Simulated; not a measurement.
Relaxed NbN (rock salt):

```yaml
crystal:
  lattice:
    - [0.00000, 4.41122, 4.41122]
    - [2.20561, 2.20561, 4.41122]
    - [2.20561, 2.20561, 0.00000]
  atoms:
    - { symbol: N, position: [0.00000, 0.00000, 0.00000] }
    - { symbol: N, position: [0.50000, 0.00000, 0.00000] }
    - { symbol: Nb, position: [0.00000, 0.50000, 0.50000] }
    - { symbol: Nb, position: [0.50000, 0.50000, 0.50000] }
```

The atoms are displaced by Q × the pattern below (from a DFPT mode at X = (0.5, 0.5, 0.0), largest move 1; Q in Å), at fixed cell. It is one choice among 2 degenerate patterns. (q is in reciprocal vectors of the primitive cell; the cell shown is doubled to hold the pattern.)

| atom | x | y | z |
|---|---|---|---|
| N1 | 0.000 | 0.965 | 0.000 |
| N2 | 0.000 | -0.965 | 0.000 |
| Nb3 | 0.000 | -1.000 | 0.000 |
| Nb4 | 0.000 | 1.000 | 0.000 |

Level of theory: r2SCAN (plane waves to 500 eV, PAW, scalar-relativistic). k mesh 18×18×18 (Γ-centred), Fermi-Dirac smearing 0.05 eV. The energy includes the smearing's −TS. With partly filled bands, energies and forces of such displacements shift with the k mesh and the smearing. NbN is run without spin polarisation. NbN was relaxed with its symmetry unable to fall. This is a high-temperature form of NbN. ΔE is measured from the undisplaced structure. The last digit holds for this mesh only.

| Q (Å) | ΔE (meV/cell) |
|---|---|
| -0.275 | 360.5 |
| -0.229 | 131.0 |
| -0.183 | -1.4 |
| -0.138 | -52.7 |
| -0.092 | -44.4 |
| -0.046 | -11.4 |
| 0.000 | 0.0 |
| 0.046 | -11.4 |
| 0.092 | -44.4 |
| 0.138 | -52.7 |
| 0.183 | -1.4 |
| 0.229 | 131.0 |
| 0.275 | 360.5 |

Question: Is this a single well or a double well?

Answer: A double well: the undisplaced structure is a maximum between two minima.

Question: By a smooth curve through the points, how far does the most displaced atom move to reach the deepest minimum?

Answer: 0.124 Å from zero.

Question: By a smooth curve, how deep is the well, measured from the undisplaced structure?

Answer: 57 meV/cell, cell held fixed.

(For displaced atoms, the force is minus the slope of the energy, and its curvature is a force constant, which sets phonon frequencies.)
